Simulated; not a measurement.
**Li3Si3Ag2, a database entry at a rescaled volume**

```xyz
16
Lattice="6.0018 0.0000 0.0000 0.0000 6.0018 0.0000 0.0000 0.0000 6.1099" Properties=species:S:1:pos:R:3 pbc="T T T"
Si    1.5005    1.5005    1.5275
Si    1.5005    1.5005    4.5824
Si    4.5014    4.5014    4.5824
Si    4.5014    4.5014    1.5275
Ag    0.0000    0.0000    0.0000
Ag    3.0009    0.0000    3.0549
Ag    3.0009    3.0009    0.0000
Ag    0.0000    3.0009    3.0549
Li    0.0000    0.0000    3.0549
Li    3.0009    0.0000    0.0000
Li    3.0009    3.0009    3.0549
Li    0.0000    3.0009    0.0000
Si    1.5005    4.5014    1.5275
Si    4.5014    1.5005    4.5824
Li    4.5014    1.5005    1.5275
Li    1.5005    4.5014    4.5824
```

Single point with r2SCAN, no spin polarisation. Cutoff 500 eV, PAW datasets, 6×6×6 Γ-centred k mesh, fermi-dirac filling (width 0.1 eV).

Q: Describe some of the short contacts.

A: Si–Li at 2.61 Å: least valence density 0.10 e/Å³ and ELF 0.03 there. Ag–Li at 2.61 Å: least valence density 0.10 e/Å³ and ELF 0.03 there. Li–Li at 2.61 Å: least valence density 0.06 e/Å³ and ELF 0.04 there. Both are smooth PAW fields, read partly inside the augmentation spheres.

Q: Is it stable against the elements?

A: 0.05 eV an atom against the elements' usual phases (free molecules for gases, crystals otherwise, with no correction for O₂ or N₂), too near zero to call. Relaxing would lower it.

Q: What does the stress say?

A: The pressure is 7.5 GPa (compression positive), so with the atoms held at these fractions the cell would first expand.

Q: Is there a gap?

A: It is a metal, with about 3.7 states/eV a cell as the mean within 0.25 eV of the Fermi level, mostly Si p (57 %) and Si s (14 %).

Origin: a database entry at a rescaled volume.

The run behind this (16 atoms in its input) took 3 min on one thread (processor not recorded). The program was a development build.
